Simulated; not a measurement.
Tb:
```
CELL_PARAMETERS angstrom
      3.47352     0.00000     0.00000
     -1.73676     3.00816     0.00000
      0.00000     0.00000     5.55725
ATOMIC_POSITIONS crystal
  Tb 0.33333 0.66667 0.50000
  Tb 0.66667 0.33333 0.00000
```
Starting moments (μB, in the order of the atoms Tb Tb): 6.0 -6.0.

Relaxed with PBEsol. Special points in fractions of this cell's reciprocal vectors: Γ (0.000, 0.000, 0.000); M (0.500, 0.000, 0.000); K (0.333, 0.333, 0.000); A (0.000, 0.000, 0.500); L (0.500, 0.000, 0.500); H (0.333, 0.333, 0.500).

Question: List the band energies nearest the Fermi level at these points for plane-wave PAW PBEsol.

Answer: In eV from the Fermi level; about four levels below and three above (degenerate sets whole), none deeper than 8.9 eV; points with the same levels are listed once.

| k | below | above |
|---|---|---|
| Γ ↑ | -3.86 -2.12 -0.13 -0.10 | 0.16 0.16 0.48 0.48 |
| M ↑ | -3.80 -1.78 -1.35 -1.04 | 0.01 0.09 0.18 |
| K ↑ | -1.03 -0.43 -0.17 -0.06 | 0.02 0.14 0.17 |
| A ↑ | -3.38 -3.00 -0.25 -0.13 | 0.18 0.18 0.51 0.51 |
| L ↑ | -3.81 -1.98 -1.83 -0.38 | 0.10 0.10 0.26 |
| H ↑ | -0.48 -0.46 -0.22 -0.08 | 0.17 0.41 0.46 |

Space group P6_3/mmc (hcp (Mg type)). Symmetry was held in the PBEsol relaxation, as lowered by the spin order. Spin order of the final state: antiferromagnetic, chosen from 2 collinear starts compared on coarse meshes (ties went to the first, and starts can fall back to one state), not a proven ground state. Textbook magnetic order: helical, then ferromagnetic on cooling. Caveat: open 4f shells can settle in a state that is not the lowest. Other orbital occupations within this spin state were not tried. No Hubbard U is applied, so PBEsol puts partly filled, flat 4f bands at the Fermi level; in real terbium the 4f levels lie well away from it, and the bands there are of 5d and 6s character. Point labels and valley counts follow the cell and symmetry of the run, lower than the named group. Scalar-relativistic: spin–orbit coupling is off unless named, which matters more the heavier the elements.

Potentials: the later of the program's two PAW sets.
